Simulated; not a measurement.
# Formation energy of YThN2

The computed numbers are results of LDA, scalar-relativistic (no spin polarisation) in a plane-wave PAW code at 420 eV, Γ-centred 10×10×6 mesh, 0.05 eV Gaussian smearing; PAW files: the program's generated set soft_2.

The chain of runs began from a structure of the Materials Project database, expanded in volume; all values here are this work's own. Such entries can be computed or ordered models and not known phases.

Symmetry: P4/mmm, No. 123, tetragonal system. Conventional cell: a = 3.533 Å, b = 3.533 Å, c = 4.948 Å, α = 90.00°, β = 90.00°, γ = 90.00°. Around N (site symmetry 4/mmm) lie 2 Y at 2.47 Å and 4 Th at 2.50 Å. Around N (site symmetry 4/mmm) lie 2 Th at 2.47 Å and 4 Y at 2.50 Å. Th (site symmetry 4/mmm) has 6 N at 2.47 to 2.50 Å as nearest neighbours. Y (site symmetry 4/mmm) has 6 N at 2.47 to 2.50 Å as nearest neighbours. (Shells end 15 % past the nearest neighbour.)

The elements were computed in their standard states (gases as isolated molecules) with the same datasets, cutoff and functional (metals past bismuth relaxed, though not below 94.5 % of their measured volumes, the rest of the way estimated from pressure and bulk modulus). Absolute energies hang on the potentials; compare differences alone.

Energy of the relaxed cell (4 atoms, smearing extrapolated to zero): -17372.823 eV. Elements, in eV/atom: N -373.576, Th -12872.385, Y -3745.559.

What is the formation energy?

[-17372.823 − (2 × -373.576 + 1 × -12872.385 + 1 × -3745.559)] / 4 = -1.93 eV/atom, or -186 kJ per mole of atoms.

The value is for 0 K, without zero-point energy and without any correction for the binding of gas molecules. The functional's error in the binding of N₂ enters directly. A negative value shows stability against the elements alone, not against other compounds or structures.

With 33 valence electrons in the calculation's cell and no magnetic order, the bands, two electrons each, can't all be full or empty: band theory demands a metal. (Only strong correlation, outside this picture, could make a Mott insulator of it.) A formal count (N³⁻, Th⁴⁺, Y³⁺) leaves 1 electron a formula unit beyond the anions' closed shells. It goes into the bands above the anion p states, which fits the metal found.

Scalar-relativistic only: spin–orbit splittings of the heavy atoms' levels are missing. Spin polarisation wasn't tried.

Run time: the LDA single point behind this (4 atoms in its input) took 12 s on 4 threads (processor not recorded). The command was `dft run input.yaml --threads 4 --pin off --max-ram 4096MiB --backend cpu --events-out ev --progress --plain --runs-dir out`. The program was a development build.
